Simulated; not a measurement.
This is the high-temperature allotrope of Hf, reached from a generated start.

Phonons of a relaxed structure of Hf by density-functional perturbation theory (low response-accuracy setting, no LO–TO term) at Γ and zone-boundary points with q components 0 or ½ of the primitive reciprocal vectors. All values below come from PBEsol (plane waves to 420 eV, PAW, scalar-relativistic). Γ-centred k-mesh 20×20×20, Fermi–Dirac smearing 0.05 eV. The values are rounded to 5 cm⁻¹; in metals and narrow-gap cells they move by 10 % and more with mesh and smearing.

```
CELL_PARAMETERS angstrom
     -1.74503     1.74503     1.74503
      1.74503    -1.74503     1.74503
      1.74503     1.74503    -1.74503
ATOMIC_POSITIONS crystal
  Hf 0.00000 0.00000 0.00000
```

Space group Im-3m (No. 229), bcc (W type).

Is this structure dynamically stable at those wavevectors?

In the harmonic approximation at 0 K it is dynamically unstable: imaginary modes at N (½, 0, 0) (90i cm⁻¹). This doesn't rule out the phase at high temperature, where anharmonic vibrations stabilise it.

Give the phonon wavenumbers.


```tsv
q	wavenumbers (cm⁻¹; i marks imaginary)
Γ	0 (×3)
N (½, 0, 0)	90i, 90, 95
H (½, ½, ½)	135 (×3)
```

The atoms are displaced along the most unstable mode at N (½, 0, 0) (largest move 0.15 Å) and cell and atoms are relaxed. What results?

The pattern moves Hf by 1.00 (largest amplitude of each element, relative to the largest of all) and lowers the symmetry to Cmcm (No. 63) in a cell of 2 atoms. On relaxation it does not go back: it reaches P6₃/mmc (No. 194), hcp (Mg type), 0.17 eV/atom below the parent; volume +1.7 %.

Space group P6₃/mmc (No. 194); a = 3.1591 Å, b = 3.1591 Å, c = 4.9999 Å, α = 90.00°, β = 90.00°, γ = 120.00°

```json
[
 {"atom": "Hf", "site": "2d", "symmetry": "-6m2", "x": "0.6667", "y": "0.3333", "z": "0.2500"}
]
```

No spin polarisation in the result.
